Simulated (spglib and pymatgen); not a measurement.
# ScCuO2 in R-3m

Space group R-3m, hexagonal axes (No. 166); a = 3.223 Å, b = 3.223 Å, c = 17.069 Å, α = 90.00°, β = 90.00°, γ = 120.00°

| atom | site | symmetry | x | y | z |
|---|---|---|---|---|---|
| Sc | 3b | -3m | 0.0000 | 0.0000 | 0.5000 |
| Cu | 3a | -3m | 0.0000 | 0.0000 | 0.0000 |
| O | 6c | 3m | 0.0000 | 0.0000 | 0.1068 |

Q: Expand the sites to the full conventional cell.

A: 12 atoms, in fractional coordinates:

```tsv
atom	x	y	z
Sc	0.0000	0.0000	0.5000
Sc	0.3333	0.6667	0.1667
Sc	0.6667	0.3333	0.8333
Cu	0.0000	0.0000	0.0000
Cu	0.3333	0.6667	0.6667
Cu	0.6667	0.3333	0.3333
O	0.0000	0.0000	0.1068
O	0.0000	0.0000	0.8932
O	0.3333	0.6667	0.5599
O	0.3333	0.6667	0.7735
O	0.6667	0.3333	0.2265
O	0.6667	0.3333	0.4401
```

The structure is the DFT-relaxed one (GGA, GGA+U or r2SCAN) of Materials Project entry mp-4636. By spglib and pymatgen, symprec 0.01 Å.
